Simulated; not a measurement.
An input:

Input:
```yaml
crystal:
  lattice:
    - [0.0, 2.1337724017, 2.1337724017]
    - [2.1337724017, 0.0, 2.1337724017]
    - [2.1337724017, 2.1337724017, 0.0]
  atoms:
    - { symbol: Mo, position: [0.0, 0.0, 0.0] }
    - { symbol: N, position: [0.5, 0.5, 0.5] }
kpoints:
  mp_grid: { grid: [16, 16, 16] }
  band_path:
    path:
      - [[0.0, 0.0, 0.0], [0.5, 0.0, 0.5], [0.625, 0.25, 0.625]]  # Γ-X-U
      - [[0.375, 0.375, 0.75], [0.0, 0.0, 0.0], [0.5, 0.5, 0.5], [0.5, 0.25, 0.75], [0.5, 0.0, 0.5]]  # K-Γ-L-W-X
    npoints: 18
basis: { xc_grid: 2 }
hamiltonian:
  xc: lda
  pseudopotentials: { paw: { folder: ./paw }, kind: paw }
scf:
  n_extra_bands: 8
  convergence: { dr2_threshold: 0.0000000001 }
  occupations: { method: gaussian, width: 0.05 }
checkpoint: { write: metal.run }
output:
  forces: true
  stress: true
  eigenvalues: true
  cutoff_correction: 700 eV
  dos:
    e_range: [-15.0, 12.0]
    de: 0.05
    nscf_kmesh: { grid: [25, 25, 25] }
    projected: { site_lists: { cell: [Mo, N] } }
```

**Question.** How many symmetry operations and irreducible k-points will the run report?

**Answer.** 48 operations, 145 of 4096 k-points.

**Question.** With a cutoff of 420 eV, how many plane waves at Γ?

**Answer.** 339.

It took very roughly 10 core-seconds on shared server cores.

Space group Fm-3m (rock salt). The first step of the workflow began from a Materials Project structure, measured or hypothetical; the Crystallography Open Database copy checked does not list it. COD files the formula under space group No. 186, so this cell is another polymorph or a model. Its standing as an ambient phase is unchecked. The LDA relaxation kept the symmetry of its start. At this level the phase is mechanically unstable. The run is not spin-polarised. With an odd number of electrons in the cell and no spin polarisation, the count alone makes it a metal.

Potentials: the earlier of the program's two PAW sets. The files were generated under PBE; for other functionals the program regenerates the frozen cores, and for LDA and PBEsol the local potential too.

The program is a plane-wave DFT code.
